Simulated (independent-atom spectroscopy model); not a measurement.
## CaZn₂: electron backscattering and penetration

Material: CaZn₂, density 4.571 g/cm³ (from a DFT-relaxed cell). Monte Carlo simulation with 6000 electron tracks, free-atom Dirac elastic cross sections and the Joy-Luo stopping power; no straggling, secondaries or channelling.

Beam tilt 30° from the normal.

```
beam (keV)  backscatter coefficient  mean exit energy / beam energy  depth holding 99 % of tracks (nm)  median deposition depth (nm)  radius holding 90 % of exits (nm)
        10                     0.33                            0.70                                610                           180                                350
        15                     0.35                            0.70                               1200                           350                                690
        50                     0.33                            0.71                               8800                          2800                               5400
```

Run: 2.4 s of CPU time on 1 thread of Intel(R) Xeon(R) Processor @ 2.60GHz (shared host), peak memory 0.87 GiB.
